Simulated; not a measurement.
CdTe: computed property card

CdTe:
```xyz
2
Lattice="3.7686 0.0000 0.0000 0.0000 3.7686 0.0000 0.0000 0.0000 3.7686" Properties=species:S:1:pos:R:3 pbc="T T T"
Cd     0.0000     0.0000     0.0000
Te     1.8843     1.8843     1.8843
```

Space group Pm-3m (No. 221), CsCl type; conventional cell a = 3.769 Å, b = 3.769 Å, c = 3.769 Å, α = 90.00°, β = 90.00°, γ = 90.00°.

Method: r²SCAN in a plane-wave PAW code. Geometry: relaxed at this level of theory. Other levels are named where they apply.

Cell and energy:

```json
{
  "volume_per_atom": "26.76 Å³",
  "density": "7.45 g/cm³",
  "Formation energy from the elements (no fitted shifts)": "66 meV/atom"
}
```

Electronic structure:

```json
{
  "electronic_character": "metallic (no gap)",
  "Density of states at the Fermi level": "0.80 states/eV per atom (mean over ±0.08 eV)",
  "Gap with spin–orbit coupling": "none (metallic)"
}
```

Mechanics:

```json
{
 "Bulk modulus (Birch–Murnaghan fit)": "49.7 GPa",
 "Pressure derivative B′": "5.1",
 "Elastic constants (relaxed ions, GPa)": "C11 = 43.0, C12 = 52.9, C44 = -12.6",
 "mechanical_stability": "unstable (C has a negative eigenvalue)"
}
```

Charges:

```json
{
  "bader_charges": "Cd +0.56, Te -0.56 e"
}
```

The start of the workflow was typed in or built on a structure type; neither database checked (COD, Materials Project) lists it. It is not the phase usual at ambient conditions (space group No. 216). Symmetry was held in the r²SCAN relaxation. The volume moved by 17 % from the start of the relaxation. As this level gives no gap, shear constants depend on the k-mesh and smearing (Fermi–Dirac, 0.1 eV here). The references are the lowest solids computed at this level, not always the standard phases. Scalar-relativistic: spin–orbit coupling is off unless named, which matters more the heavier the elements.

Potentials: the later of the program's two PAW sets.
